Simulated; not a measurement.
Nb$_{2}$NO$_{2}$:
```
CELL_PARAMETERS angstrom
      3.11935     0.00000     0.00000
     -1.55967     2.70143     0.00000
      0.00000     0.00000    35.00000
ATOMIC_POSITIONS crystal
  O  0.33333 0.66667 0.43554
  Nb 0.66667 0.33333 0.46576
  N  0.00000 0.00000 0.50000
  Nb 0.33333 0.66667 0.53424
  O  0.66667 0.33333 0.56446
```
The layer is periodic in x and y and isolated along z.

In-plane strain on the r²SCAN+D4-relaxed layer, atoms relaxed; DFT-r²SCAN+D4 with PAW potentials. Strained cells keep their symmetry and size, so buckling under compression is not allowed; words on stability below refer to the unstrained layer.

| strain x / y (%) | ΔE (meV/atom) | tension xx (N/m) | tension yy (N/m) | thickness (Å) | work function (eV) |
|---|---|---|---|---|---|
| -4 / -4 | 67.3 | -17.19 | -17.19 | 4.71 | 5.80 |
| -2 / -2 | 16.3 | -8.03 | -8.03 | 4.61 | 5.73 |
| -1 / 0 | ? | ? | ? | ? | ? |
| 0 / 0 | 0.0 | 0.00 | 0.00 | 4.51 | 5.64 |
| 1 / 0 | 1.4 | 2.64 | 0.99 | 4.49 | 5.62 |
| 2 / 2 | 15.1 | 6.87 | 6.87 | 4.42 | 5.55 |
| 4 / 4 | ? | ? | ? | ? | ? |

Problem. What belongs in the gaps?

Solution. 
- -1 / 0, ΔE (meV/atom): 1.5
- -1 / 0, tension xx (N/m): -2.82
- -1 / 0, tension yy (N/m): -1.01
- -1 / 0, thickness (Å): 4.53
- -1 / 0, work function (eV): 5.66
- 4 / 4, ΔE (meV/atom): 57.5
- 4 / 4, tension xx (N/m): 12.49
- 4 / 4, tension yy (N/m): 12.49
- 4 / 4, thickness (Å): 4.33
- 4 / 4, work function (eV): 5.42

Space group P-3m1 (M2XT2 MXene (fcc sites)-type). The layer was typed in or built on a layer type; whether it exists free-standing was not checked. Symmetry was held in the r²SCAN+D4 relaxation; its stability against distortions is not shown here. The workflow began spin-polarised and lost its moments. Spin–orbit coupling is left out wherever it is not named.

Potentials: the later of the program's two PAW sets.
